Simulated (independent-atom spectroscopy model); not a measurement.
# Zr₅Ga₄: electron backscattering and penetration

Material: Zr₅Ga₄, density 6.981 g/cm³ (from a DFT-relaxed cell). Monte Carlo simulation with 6000 electron tracks, free-atom Dirac elastic cross sections and the Joy-Luo stopping power; no straggling, secondaries or channelling.

Beam tilt 0° from the normal.

| beam (keV) | backscatter coefficient | mean exit energy / beam energy | depth holding 99 % of tracks (nm) | median deposition depth (nm) | radius holding 90 % of exits (nm) |
| --- | --- | --- | --- | --- | --- |
| 5 | 0.34 | 0.71 | 150 | 44 | 76 |
| 10 | 0.33 | 0.71 | 440 | 130 | 240 |
| 30 | 0.34 | 0.71 | 2600 | 800 | 1500 |

Run: 1.2 s of CPU time on 1 thread of Intel(R) Xeon(R) Processor @ 2.60GHz (shared host), peak memory 0.87 GiB.
